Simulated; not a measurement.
Unnamed-code input:

Unnamed-code input:
```yaml
crystal:
  lattice:
    - [-2.3682497458, 2.3682497458, 5.638660957]
    - [2.3682497458, -2.3682497458, 5.638660957]
    - [2.3682497458, 2.3682497458, -5.638660957]
  atoms:
    - { symbol: Hg, position: [0.8854795089, 0.8854795089, 0.0] }
    - { symbol: Hg, position: [0.1145204911, 0.1145204911, 0.0] }
    - { symbol: Br, position: [0.6575406886, 0.6575406886, 0.0] }
    - { symbol: Br, position: [0.3424593114, 0.3424593114, 0.0] }
kpoints:
  mp_grid: { grid: [8, 8, 8] }
hamiltonian:
  xc: r2scan
  pseudopotentials: { kind: paw }
scf:
  occupations: { method: gaussian, width: 0.01 }
relax:
  f_tol: 0.01
  max_steps: 60
  cell: { stress_tol: 0.008 }
output: { eigenvalues: true }
```

Output (shortened):

```
Relaxation: its limit of steps is 60 (relax.max_steps)
Pseudopotentials: kind: paw
Pseudopotential: Hg, paw, valence charge 20
Pseudopotential: Br, paw, valence charge 7
Functional definition: r2SCAN
Crystal: 4 atoms, lattice volume = 126.500 Å³
Basis set: ecut = 500 eV, 3189 PW (Γ), exchange–correlation on 192×192×192 points (64 copies of the dense FFT grid, shifted against one another)
Bands: 33, of which v1, the nominal top of the filled ones, is band 27 counted from 1 (26 counted from 0)
Symmetry: 16 space group operations
Space group: I4/mmm (ITA 139), of the structure as read, at distance tolerance 5.0e-5 Å
k-points: 59 of 512
PAW frozen core: Hg, regenerated for the run's functional
PAW frozen core: Br, regenerated for the run's functional
Initial wavefunctions: pseudopotential atomic-orbital guess
Eigensolver: davidson
Functional: x = r2scan, c = r2scan; τ floored in thin density (d = 2e-4 eV/Å³)
SCF iter   1: F=—  HF=-33243.423684 eV  |F-HF|=—  |Δ(HF+E_count)|=         —  Δρ=6.20e-3  dr2=3.70e-2  dr2_τ=3.87e-2  ethr=1.77e-3  ⟨swp⟩=7.4  Hψ=8810  notcnv=0
all-band conjugate gradients solve this SCF's bands
preconditioner: auto → Resta (q_TF=auto, 2.367 Å⁻¹)
SCF iter   2: F=—  HF=-33243.428644 eV  |F-HF|=—  |Δ(HF+E_count)|=   4.96e-3  Δρ=2.90e-3  dr2=6.34e-3  dr2_τ=1.36e-3  ethr=6.85e-5  ⟨swp⟩=2.6  Hψ=3811  notcnv=0  defer=98
SCF iter   3: F=—  HF=-33243.429124 eV  |F-HF|=—  |Δ(HF+E_count)|=   4.79e-4  Δρ=7.41e-4  dr2=5.61e-4  dr2_τ=3.67e-5  ethr=1.17e-5  ⟨swp⟩=3.0  Hψ=3229  notcnv=0  defer=98
SCF iter   4: F=—  HF=-33243.429249 eV  |F-HF|=—  |Δ(HF+E_count)|=   1.26e-4  Δρ=1.31e-4  dr2=1.80e-5  dr2_τ=3.76e-6  ethr=1.04e-6  ⟨swp⟩=2.1  Hψ=2693  notcnv=0  defer=98
SCF iter   5: F=—  HF=-33243.429326 eV  |F-HF|=—  |Δ(HF+E_count)|=   7.68e-5  Δρ=3.49e-5  dr2=1.43e-6  dr2_τ=1.53e-7  ethr=3.34e-8  ⟨swp⟩=2.2  Hψ=2910  notcnv=0  defer=98
SCF iter   6: F=-33243.429328 eV  HF=-33243.429328 eV  |F-HF|=3.87e-8  |Δ(HF+E_count)|=   1.48e-6  Δρ=5.61e-6  dr2=5.53e-8  dr2_τ=2.04e-9  ethr=1.85e-10  ⟨swp⟩=9.2  Hψ=10274  notcnv=0
SCF 1 converged in 6 iterations: F = -33243.429328 eV  dr2 = 5.53e-8
relax step   1: F+E_penalty+E_count = -33243.42932777 eV  Δ(F+E_penalty+E_count) = +0.000e0 eV  max|allowed force component| = 2.619e-4 eV/Å  Δτ_max = 0.0000 Å  P = +0.002 GPa  Ω = 126.500 Å³  (6 SCF iters, dr2 threshold 1.00e-7 eV, accepted)
Crystal: 4 atoms, lattice volume = 126.500 Å³
Initial density: handed on by an earlier stage of this run
Initial wavefunctions: pseudopotential atomic-orbital guess (no wavefunctions were taken with the density)
iter 1 solved again at ethr=5.72e-7 eV; its pass at ethr=3.10e-3 eV (dr2=3.09e-4 eV) is discarded
SCF iter   1: F=—  HF=-33243.429238 eV  |F-HF|=—  |Δ(HF+E_count)|=         —  Δρ=6.21e-6  dr2=6.14e-8  dr2_τ=2.17e-9  ethr=5.72e-7  ⟨swp⟩=3.7  Hψ=14357  notcnv=0
preconditioner: auto → Resta (q_TF=auto, 2.367 Å⁻¹)
SCF iter   2: F=—  HF=-33243.429328 eV  |F-HF|=—  |Δ(HF+E_count)|=   8.93e-5  Δρ=3.76e-6  dr2=2.59e-8  dr2_τ=2.33e-9  ethr=1.14e-10  ⟨swp⟩=3.6  Hψ=4732  notcnv=0
SCF iter   3: F=—  HF=-33243.429328 eV  |F-HF|=—  |Δ(HF+E_count)|=   2.09e-8  Δρ=1.49e-6  dr2=4.06e-9  dr2_τ=1.36e-9  ethr=4.79e-11  ⟨swp⟩=2.0  Hψ=3047  notcnv=0
SCF iter   4: F=—  HF=-33243.429328 eV  |F-HF|=—  |Δ(HF+E_count)|=   2.40e-9  Δρ=7.48e-7  dr2=4.83e-10  dr2_τ=1.13e-10  ethr=7.52e-12  ⟨swp⟩=2.0  Hψ=3068  notcnv=0
SCF iter   5: F=—  HF=-33243.429328 eV  |F-HF|=—  |Δ(HF+E_count)|=  1.46e-11  Δρ=3.66e-7  dr2=1.20e-10  dr2_τ=2.88e-11  ethr=1.00e-12  ⟨swp⟩=1.0  Hψ=1947  notcnv=0
SCF iter   6: F=—  HF=-33243.429328 eV  |F-HF|=—  |Δ(HF+E_count)|=  1.46e-11  Δρ=7.23e-8  dr2=4.95e-12  dr2_τ=7.16e-13  ethr=1.00e-12  ⟨swp⟩=1.0  Hψ=1947  notcnv=0
SCF iter   7: F=-33243.429328 eV  HF=-33243.429328 eV  |F-HF|=0.00e0  |Δ(HF+E_count)|=  7.28e-12  Δρ=2.11e-8  dr2=2.93e-13  dr2_τ=9.05e-14  ethr=1.00e-12  ⟨swp⟩=5.1  Hψ=7979  notcnv=0
SCF 2 converged in 7 iterations: F = -33243.429328 eV  dr2 = 2.93e-13
relax step   2: F+E_penalty+E_count = -33243.42932778 eV  Δ(F+E_penalty+E_count) = -9.088e-9 eV  max|allowed force component| = 2.822e-4 eV/Å  Δτ_max = 0.0000 Å  P = +0.002 GPa  Ω = 126.500 Å³  stress off target by 3.54e-3 GPa  SCF on the basis re-selected at this cell (its energy is not comparable with the rows above)  (7 SCF iters)
basis re-selected at this cell: Δ(F+E_penalty+E_count) = -9.088e-9 eV, ΔP = +0.000 GPa vs the last step
the relaxation is at rest under the 16 symmetry operations that the run kept from its start: a minimum is not shown …
SCF converged after 7 iterations
Free energy (F): -33243.429328 eV
Harris-Foulkes:  -33243.429328 eV  (|F-HF|=0.00e0)
Internal energy: -33243.429328 eV  (E = F + TS)
E sigma→0 (E₀):  -33243.429328 eV
Fermi energy:    6.219267 eV
--- Per-component energies (eV) ---
  E_band       = -1148.013204
  E_kinetic    = 1473.825432
  E_local      = -7762.057915  (includes V_loc(G=0)·N_el)
  E_nonlocal   = 289.563527
  E_hartree    = 3274.457570
  E_xc         = -915.591314
  E_vxc        = -805.510563  (∫ρ·V_xc dr)
  E_paw        = -24484.602009  (= ΣΔE_a)
  E_vpaw       = -944.340701  (= ΣTr[D̂ρ^β])
  E_aug_tail   = 0.000755  (compensation charges beyond the density's cutoff)
  E_vtau       = 51.591125  (kinetic-family band-sum trace: ∫τ·v_τ [+ j·A + Jᵃ·Aᵃ] dr)
  E_ewald      = -5118.411131
  E_core_change = -0.614243  (= ΣΔE_core)
  E_smearing   =  0.000000  (= −TS)
  E_closure    = 0.000000  (closes the sum)
  Σ components = -33243.429328   (vs F -33243.429328, Δ=0.00e0)
  [band-id]    e_kinetic+e_local+e_nonlocal+2·e_hartree+e_vxc+e_vpaw+e_augmentation_tail+e_vtau = -1148.013199   (vs E_band -1148.013204, Δ=4.38e-6)
--- Forces (eV/Å), atoms counted from 1 ---
  atom   1  Hg     0.00000000     0.00000000     0.00028218
  atom   2  Hg     0.00000000     0.00000000    -0.00028218
  atom   3  Br     0.00000000     0.00000000     0.00020750
  atom   4  Br     0.00000000     0.00000000    -0.00020750
  max |Σ_I F_I| component: 1.41e-17 eV/Å
--- Stress (GPa, compression-positive) ---
        0.003541       0.000000       0.000000
        0.000000       0.003541       0.000000
        0.000000       0.000000      -0.001723
  P = ⅓ Tr σ = 0.0018 GPa (0.018 kbar)
  The stress holds the Pulay correction. Without it, at fixed plane waves, as pw.x and ABINIT print it: P = -0.0356 GPa
  The stress includes an estimate of the error left by incomplete SCF convergence (largest component  0.0000 GPa …
--- Band table (eV; the first three rows and the last of 59) ---
  k-point 0: bands = ["-110.6357", "-110.6277", "-58.6557", "-58.4983", "-58.4373", "-58.4373", "-58.4232", "-58.4232", "-9.4708", "-8.9403", "-2.1364", "-1.0250", "-1.0250", "-0.4287", "-0.3986", "-0.2622", "-0.1710", "-0.1213", "-0.1213", "0.1706", "2.0847", "2.2966", "2.4045", "3.3925", "3.3925", "3.9008", "3.9008", "8.4839", "11.2051", "11.2051", "12.3738", "12.5541", "13.5333"]
  k-point 1: bands = ["-110.6357", "-110.6277", "-58.6557", "-58.4983", "-58.4373", "-58.4373", "-58.4232", "-58.4232", "-9.4340", "-8.9569", "-2.1312", "-1.0521", "-1.0281", "-0.4262", "-0.4168", "-0.2632", "-0.2410", "-0.1221", "-0.0509", "0.1365", "1.7637", "2.1163", "2.4862", "3.3077", "3.8486", "3.8607", "4.3432", "8.5696", "10.1818", "10.7583", "12.6479", "12.8829", "13.5946"]
  k-point 2: bands = ["-110.6358", "-110.6277", "-58.6557", "-58.4983", "-58.4373", "-58.4373", "-58.4232", "-58.4232", "-9.3471", "-9.0005", "-2.1211", "-1.1128", "-1.0349", "-0.4531", "-0.3846", "-0.2806", "-0.2584", "-0.1279", "0.0230", "0.0847", "1.4389", "2.0463", "2.7279", "3.1044", "3.7426", "4.3605", "4.3944", "8.7468", "9.9361", "10.2461", "12.0901", "12.5956", "12.9759"]
  k-point 58: bands = ["-110.6358", "-110.6277", "-58.6556", "-58.4984", "-58.4373", "-58.4373", "-58.4231", "-58.4231", "-9.3033", "-9.1062", "-2.1181", "-1.1190", "-1.1190", "-0.4706", "-0.3583", "-0.2856", "-0.2193", "-0.2128", "0.0907", "0.0907", "1.1693", "2.6931", "2.9541", "2.9541", "4.1369", "4.1369", "4.3934", "7.8481", "11.0968", "11.9686", "12.5532", "12.5532", "14.1079"]
  band table: 33 of 33 bands, residual norms ≤ 1.0e-3 eV
--- Relaxed structure (1 steps of the walk, 1 accepted, 1 SCFs on fresh bases) ---
  F+E_penalty+E_count = -33243.42932778 eV   max|allowed force component| = 2.822e-4 eV/Å   (the final SCF, on the basis selected at the relaxed cell)
to start a new deck from the relaxed geometry:
  cell:  # Å, volume = 126.5001 Å³
    - [-2.3682497458, 2.3682497458, 5.638660957]
    - [2.3682497458, -2.3682497458, 5.638660957]
    - [2.3682497458, 2.3682497458, -5.638660957]
  atoms:
    - { symbol: Hg, position: [0.8854795089, 0.8854795089, 0.0] }
    - { symbol: Hg, position: [0.11452049109999998, 0.11452049109999998, 0.0] }
    - { symbol: Br, position: [0.6575406886, 0.6575406886, 0.0] }
    - { symbol: Br, position: [0.3424593114, 0.3424593114, 0.0] }
```

Cost: roughly 50 core-seconds on shared cores.

The workflow started from a Materials Project entry (that database holds measured and hypothetical structures alike); the Crystallography Open Database files this formula in space group No. 139, but the cells were not matched. Its standing as an ambient phase is unchecked. The cell was relaxed with r²SCAN under the symmetry of its start; whether a distortion lowers the energy is not shown. A crystal of weakly bound molecules computed without a dispersion correction: the cell and the soft elastic constants depend strongly on that. Spin–orbit coupling is left out wherever it is not named.

Potentials: the later of the program's two PAW sets.

The unnamed code is a plane-wave DFT program.
